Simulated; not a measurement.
ZrO$_{2}$:
```
CELL_PARAMETERS angstrom
      5.25689     0.00000     0.00000
      0.00000     5.05007     0.00000
      0.00000     0.00000     5.07055
ATOMIC_POSITIONS crystal
  Zr 0.03127 0.73283 0.74733
  Zr 0.96873 0.26717 0.24733
  Zr 0.46873 0.73283 0.24733
  Zr 0.53127 0.26717 0.74733
  O  0.23185 0.46189 0.50008
  O  0.76815 0.53811 0.00008
  O  0.26815 0.46189 0.00008
  O  0.73185 0.53811 0.50008
  O  0.36714 0.93005 0.60860
  O  0.63286 0.06995 0.10860
  O  0.13286 0.93005 0.10860
  O  0.86714 0.06995 0.60860
```

Cartesian axes are those of the cell as given.

### Question
Give the high-frequency dielectric tensor and the Born effective charge tensors of the independent atoms from DFPT, PBEsol (plane waves, PAW).

### Answer

ε∞:
```
5.41  0.00  0.00
0.00  5.73  0.00
0.00  0.00  5.42
```
Z* of atom 1 (Zr), rows: field, columns: displacement, in e:
```
 5.31  -0.03   0.03
 0.38   5.72  -0.17
-0.06  -0.28   5.18
```
Z* of atom 5 (O), rows: field, columns: displacement, in e:
```
-2.74  -0.13  -0.26
-0.09  -2.64  -0.28
-0.30  -0.20  -2.59
```
Z* of atom 9 (O), rows: field, columns: displacement, in e:
```
-2.57  -1.07   0.32
-0.83  -3.08  -0.77
 0.33  -0.76  -2.58
```

Space group Pca2_1. Symmetry was held in the PBEsol relaxation. The run is not spin-polarised. Spin–orbit coupling is left out wherever it is not named.

Potentials: the earlier of the program's two PAW sets. The files were generated under PBE; for other functionals the program regenerates the frozen cores, and for LDA and PBEsol the local potential too.
